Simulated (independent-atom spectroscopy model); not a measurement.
**Angle-resolved photoemission from 2.3 nm Pt on Si**

Model calculation of the angle-resolved photoelectron peak ratio of a uniform film on a substrate, with effective attenuation lengths from TPP-2M inelastic mean free paths (nominal band gaps) corrected for elastic scattering by the single-scattering albedo, Dirac-Hartree-Slater cross sections, magic-angle geometry in the dipole approximation. Angles are from the surface normal. Film Pt (21.28 g/cm³) on Si (2.33 g/cm³), photon energy 9251.7 eV, peaks Pt 3p3/2 (film) and Si 1s (substrate).

Attenuation lengths: 4.38 nm for the film peak in the film, 4.86 nm for the substrate peak in the film and 12.1 nm in the substrate.

The ratio is R = R∞·[1 − exp(−d/(L_f cos θ))]/exp(−d/(L_s cos θ)), with L_f and L_s the first two lengths and R∞ = 2.739 the ratio of the bulk signals, which holds the third.

```csv
emission angle (°),film/substrate ratio
0,1.80
10,1.83
20,1.94
30,2.15
40,2.52
45,2.80
50,3.19
55,3.75
```
